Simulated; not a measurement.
RbHO:
```cif
data_H2O2Rb2
_chemical_formula_sum 'Rb2 H2 O2'
_space_group_name_H-M_alt 'P21/m'
_space_group_IT_number 11
_space_group_name_Hall '-P 2yb'
_cell_length_a 4.22326
_cell_length_b 4.23917
_cell_length_c 6.36759
_cell_angle_alpha 90.000
_cell_angle_beta 104.387
_cell_angle_gamma 90.000
loop_
_atom_site_label
_atom_site_type_symbol
_atom_site_symmetry_multiplicity
_atom_site_Wyckoff_symbol
_atom_site_fract_x
_atom_site_fract_y
_atom_site_fract_z
_atom_site_occupancy
Rb1 Rb 2 e 0.17442 0.25000 0.29707 1
H1 H 2 e 0.55179 0.75000 0.09991 1
O1 O 2 e 0.32528 0.25000 0.74937 1
```

Relaxed with plane-wave PAW PBE. Indices refer to the conventional cell of P2_1/m, a = 4.223 Å, b = 4.239 Å, c = 6.368 Å, α = 90.00°, β = 104.39°, γ = 90.00°.

Task: Simulate the powder diffraction pattern (Co Kα, λ = 1.79026 Å; lines above 1 %) up to 2θ = 90°.

Result: Simulated powder pattern, Co Kα, λ = 1.79026 Å (kinematic, ideal powder, no thermal factors, no anomalous dispersion; the 30 strongest lines at most, above 1 %, up to 2θ = 90°):

```
2θ (°)  d (Å)  I/Imax (%)       hkl
------  -----  ----------  --------
16.69   6.168          20     (001)
25.28   4.091          12     (100)
26.66   3.882          23  (-1 0 1)
29.69   3.494          75     (011)
33.75   3.084          52     (002)
33.84   3.075          33     (101)
35.41   2.944         100     (110)
36.44   2.863          51  (-1 1 1)
36.98   2.823          24  (-1 0 2)
42.07   2.494          18     (012)
44.79   2.349          20  (-1 1 2)
49.96   2.120          23     (020)
50.36   2.104          20  (-2 0 1)
51.62   2.056         8.9     (003)
51.91   2.045         6.6     (200)
54.31   1.961          33     (112)
57.52   1.860         6.5  (-1 2 1)
57.95   1.848          23  (-1 1 3)
58.14   1.842         9.2     (210)
60.95   1.765          13  (-2 1 2)
61.65   1.747          17     (022)
61.72   1.745          12     (121)
63.76   1.695          10  (-1 2 2)
64.71   1.673         9.0  (-2 0 3)
65.01   1.666         7.5     (211)
73.66   1.493          12  (-2 2 1)
76.30   1.449         8.0     (014)
84.16   1.336         7.8     (130)
84.17   1.336         9.7  (-3 1 1)
85.96   1.313         8.4  (-2 2 3)
```

The workflow started from a Materials Project entry (that database holds measured and hypothetical structures alike); the Crystallography Open Database copy checked does not list it. Whether it is the stable phase at ambient conditions was not checked. Symmetry was held in the PBE relaxation; its stability against distortions is not shown here.

Potentials: the later of the program's two PAW sets.
